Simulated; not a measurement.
Relaxing AcAs in the WC-type structure

Method: r²SCAN, scalar-relativistic; no spin polarisation; PAW, 600 eV, 10×10×8 k-mesh, Gaussian smearing of 0.05 eV; PAW files: the program's generated set soft_2.

The cell came from substitution into a structure type; whether the compound takes it is for experiment to say.

The start:

```
CELL_PARAMETERS angstrom
4.52436 0.00000 0.00000
-2.26218 3.91821 0.00000
0.00000 0.00000 4.41555
ATOMIC_POSITIONS crystal
Ac 0.00000 0.00000 0.00000
As 0.66667 0.33333 0.50000
```

The first steps of the search for zero pressure:

```tsv
run	level	k-mesh	kind	V (Å³/atom)	P (GPa)	gap on the mesh (eV)
1	PBE	6×6×4	fixed cell	39.14	-6.5	0.11
```

(1) At which volume does r²SCAN reach zero pressure?

Answer:

(1) 33.45 Å³/atom, about 14.5 % under the start.

The steps that followed:

```tsv
run	level	k-mesh	kind	V (Å³/atom)	P (GPa)	E − E(final) (meV/atom)	gap on the mesh (eV)
2	PBE	6×6×4	shape and atoms relaxed, volume fixed	39.14	-6.1	–	0.18
3	PBE	6×6×4	shape and atoms relaxed, volume fixed	37.55	-4.8	–	0.22
4	PBE	6×6×4	shape and atoms relaxed, volume fixed	35.67	-3.0	–	0.23
5	PBE	6×6×4	shape and atoms relaxed, volume fixed	33.89	-0.6	–	0.18
6	PBE	6×6×4	shape and atoms relaxed, volume fixed	33.50	0.0	–	0.17
7	r²SCAN	10×10×8	shape and atoms relaxed, volume fixed	33.50	-0.1	0.0	0.12
8	r²SCAN	10×10×8	shape and atoms relaxed, volume fixed	33.36	0.2	0.0	0.12
9	r²SCAN	10×10×8	shape and atoms relaxed, volume fixed	33.45	0.0	0.0	0.12
```

Cell and atoms are those of this level's equilibrium.

The final structure (symmetry read at 0.01 Å). The structure is hexagonal, space group P-6m2 (No. 187). Conventional cell: a = 4.384 Å, b = 4.384 Å, c = 4.019 Å, α = 90.00°, β = 90.00°, γ = 120.00°. Ac (site symmetry -6m2) has 6 As at 3.23 Å as nearest neighbours. As (site symmetry -6m2) is surrounded by 6 Ac at 3.23 Å. (Shells end 15 % past the nearest neighbour.)

```tsv
atom	site	symmetry	x	y	z
Ac	1a	-6m2	0.0000	0.0000	0.0000
As	1f	-6m2	0.6667	0.3333	0.5000
```

- At the final geometry the gap, band path included, is 0.02 eV (close to the smearing width).
- The equation of state gives B0 = 57 GPa and B0′ = 3.9.
- The runs in the table took roughly 6 core-minutes.

**Why it comes out so.**

Formal charges Ac³⁺, As³⁻ balance and leave closed shells on every ion, so a gap is expected, but the run's is only 0.02 eV, under the smearing width; semilocal functionals make gaps too small.

Bader charges against formal ones: Ac +1.79 (+3), As −1.79 (−3). The cations give up 60 % of the formal charge; Bader charges stay under formal ones because the anions' density reaches into the cations' basins, the more so the higher the formal charge and the softer the anion.

These numbers lack spin–orbit coupling.

For this crystal the k-mesh misses a band edge: under r²SCAN at the relaxed cell a band path gives a gap of 0.02 eV (close to the smearing width) where the mesh alone gives 0.12 eV, so gaps on the mesh are upper bounds.
